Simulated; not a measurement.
## Computed properties of CeAs

CeAs:
```
CELL_PARAMETERS angstrom
      0.00000     2.99335     2.99335
      2.99335     0.00000     2.99335
      2.99335     2.99335     0.00000
ATOMIC_POSITIONS crystal
  Ce 0.00000 0.00000 0.00000
  As 0.50000 0.50000 0.50000
```
The run is spin-polarised; directions of the spins, atom by atom: ↑ 0.

Space group Fm-3m (No. 225), rock salt; conventional cell a = b = c = 5.987 Å, α = β = γ = 90.00°.

Method: PBE in a plane-wave PAW code. Geometry: relaxed at this level of theory. Other levels are named where they apply.

**Cell and energy**

| Quantity | Value |
|---|---|
| Volume per atom | 26.82 Å³ |
| Density | 6.66 g/cm³ |
| Formation energy from the elements (no fitted shifts) | -1.43 eV/atom |

**Electronic structure**

| Item | Value |
|---|---|
| Electronic character | metallic (no gap) |
| Density of states at the Fermi level | 1.6 states/eV per atom (mean over ±0.08 eV) |

**Magnetism**

| Quantity | Value |
|---|---|
| Magnetic order | ferromagnetic |
| Net moment | 0.38 μB per atom |

The workflow started from an entry of the Crystallography Open Database (COD). Its standing as an ambient phase is unchecked. The cell was relaxed with PBE under the symmetry of its start; whether a distortion lowers the energy is not shown. Spin order of the final state: ferromagnetic, chosen from 3 collinear starts compared on coarse meshes (ties went to the first, and starts can fall back to one state), not a proven ground state. The 4f shell is in the valence, and the state reached may lie above the lowest one. No Hubbard U is applied. Point labels and valley counts follow the cell and symmetry of the run, lower than the named group. The references are the lowest solids computed at this level, not always the standard phases. Spin–orbit coupling is left out wherever it is not named.

Potentials: the later of the program's two PAW sets.
